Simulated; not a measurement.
A distorted cell of graphene, a single flat sheet of C with vacuum along c (space group P6/mmm):

```
CELL_PARAMETERS angstrom
      2.62882     0.00000     0.00000
     -1.31441     2.27662     0.00000
      0.00000     0.00000    18.84018
ATOMIC_POSITIONS crystal
  C  0.66667 0.33333 0.00000
  C  0.33333 0.66667 0.00000
```

Method: r2SCAN+rVV10 (plane waves to 500 eV, PAW, scalar-relativistic). k mesh 15×15×2 (Γ-centred), Fermi-Dirac smearing 0.05 eV. Energies are smeared free energies. Compression counts positive. Stress and pressure are averaged over the whole cell, vacuum included, so they depend on the chosen cell height and aren't those of a bulk solid. C was relaxed with its symmetry unable to fall.

Task: What is the stress tensor (GPa)?

Result: 
```
  -11.6      0.0      0.0
    0.0    -11.6      0.0
    0.0      0.0      0.0
```
The pressure, a third of the trace, is -7.7 GPa.

Task: It is the relaxed cell deformed to V/V₀ = 1.080, (c/a)/(c/a)₀ = 0.880, c along z, fractional positions held. What is its energy relative to the relaxed cell?

Result: 295 meV/atom.

(Under strain, the slope of the energy per volume gives the stress and its curvature an elastic modulus.)
